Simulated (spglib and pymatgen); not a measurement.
Simulated powder pattern, Fe Kα, λ = 1.93735 Å (kinematic, ideal powder, no thermal factors, no anomalous dispersion; the 14 strongest lines at most, above 1 %, up to 2θ = 90°):

```csv
2θ (°),I/Imax (%)
29.04,100
33.66,52
48.34,49
57.39,50
60.20,15
70.77,8.6
78.26,22
80.70,21
```

Q: Which structure gives this pattern?
(A) Li3Bi, Fm-3m (No. 225), a = b = c = 6.6910 Å, α = β = γ = 90.00°
(B) LiH, Fm-3m (No. 225), a = b = c = 4.0172 Å, α = β = γ = 90.00°
(C) Li3Sb, Fm-3m (No. 225), a = b = c = 6.5449 Å, α = β = γ = 90.00°
(D) LiC, Immm (No. 71), a = 3.5915 Å, b = 4.8020 Å, c = 5.3308 Å, α = β = γ = 90.00°

A: A, Li3Bi, Fm-3m (No. 225), a = b = c = 6.6910 Å, α = β = γ = 90.00°

Other candidates: LiH, DFT-relaxed, Materials Project mp-23703; LiC, DFT-relaxed, Materials Project mp-1378; Li3Sb, DFT-relaxed, Materials Project mp-2074.

The structure is the DFT-relaxed one (GGA, GGA+U or r2SCAN) of Materials Project entry mp-23222. Worked out with spglib and pymatgen to 0.01 Å.
